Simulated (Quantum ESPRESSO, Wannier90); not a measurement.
## Wannierisation of SiC (zinc blende)

```yaml
crystal:
  lattice:
    - [0.00000, 2.17699, 2.17699]
    - [2.17699, 0.00000, 2.17699]
    - [2.17699, 2.17699, 0.00000]
  atoms:
    - { symbol: Si, position: [0.75000, 0.75000, 0.75000] }
    - { symbol: C, position: [0.00000, 0.00000, 0.00000] }
```

Cell from Materials Project (mp-8062), symmetrised, no further relaxation. COD (Crystallography Open Database) has the formula in 5 space groups, this one among them (matched by group alone). Method: PBEsol plane waves in Quantum ESPRESSO 7.5 (PseudoDojo norm-conserving files, 66 Ry, no spin polarisation, no spin-orbit coupling), Bloch states on a 10×10×10 mesh through Γ, Wannier90 4.0.1. Density: 12×12×12 mesh, cold smearing 0.01 Ry.

The lattice is scaled uniformly with fixed fractional positions, and at each scale an atom-like model (Si sp, C sp; disentangled, num_iter = 0) is made. Listed is the largest hopping of each kind of orbital pair shown, with the distance of the two functions' centres at scale 1; the mesh was not varied.

| scale | gap (eV) | modulus of t, C2 s–Si1 s at 1.89 Å (eV) | modulus of t, C2 pz–Si1 s at 1.89 Å (eV) | modulus of t, C2 pz–Si1 px at 1.89 Å (eV) |
|---|---|---|---|---|
| 0.960 | 1.119 | 2.868 | 2.390 | 1.940 |
| 0.980 | 1.182 | 2.711 | 2.282 | 1.863 |
| 1.000 | 1.236 | 2.564 | 2.183 | 1.793 |
| 1.020 | 1.287 | 2.421 | 2.086 | 1.718 |
| 1.040 | 1.331 | 2.288 | 1.993 | 1.649 |

With |t| ∝ d^(−η), find η for each hopping from the ends of the series, and the volume deformation potential of the gap at scale 1.


- C2 s–Si1 s at 1.89 Å: η = −ln(2.288/2.868)/ln(1.040/0.960) = 2.8
- C2 pz–Si1 s at 1.89 Å: η = −ln(1.993/2.390)/ln(1.040/0.960) = 2.3
- C2 pz–Si1 px at 1.89 Å: η = −ln(1.649/1.940)/ln(1.040/0.960) = 2.0
Harrison's rules would take η = 2.0, 2.0, 2.0 for these pairs; they describe atomic orbitals, while these are orthogonalised and change shape with the volume.
Volume deformation potential of the gap: dE_g/d ln V = (1.287 − 1.182)/(3 ln(1.020/0.980)) = 0.9 eV.
